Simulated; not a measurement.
Consider the following.

Cs$_{3}$CoF$_{6}$:
```xyz
10
Lattice="0.0000 4.6331 4.6331 4.6331 0.0000 4.6331 4.6331 4.6331 0.0000" Properties=species:S:1:pos:R:3 pbc="T T T"
Cs     2.3165     2.3165     2.3165
Cs     6.9496     6.9496     6.9496
Cs     4.6331     4.6331     4.6331
Co     0.0000     0.0000     0.0000
F      1.8476     4.6331     4.6331
F      7.4186     4.6331     4.6331
F      4.6331     1.8476     4.6331
F      4.6331     7.4186     4.6331
F      4.6331     4.6331     1.8476
F      4.6331     4.6331     7.4186
```

This is the r²SCAN-relaxed structure.

Problem. All from the unnamed program at the r²SCAN level (PAW), unless another level is named. Give the Bader charges.

Solution. Cs +0.92, Co +1.73, F -0.75 e.

Space group Fm-3m. The workflow started from a Materials Project entry (that database holds measured and hypothetical structures alike); the Crystallography Open Database copy checked does not list it. Whether it is the stable phase at ambient conditions was not checked. The r²SCAN relaxation kept the symmetry of its start; its stability against distortions is not shown here. The run is not spin-polarised, so the structure and charges are those of low-spin Co(III); the real hexafluorocobaltate(III) ion is high-spin. No Hubbard U is applied. Spin–orbit coupling is left out wherever it is not named.

Potentials: the later of the program's two PAW sets.
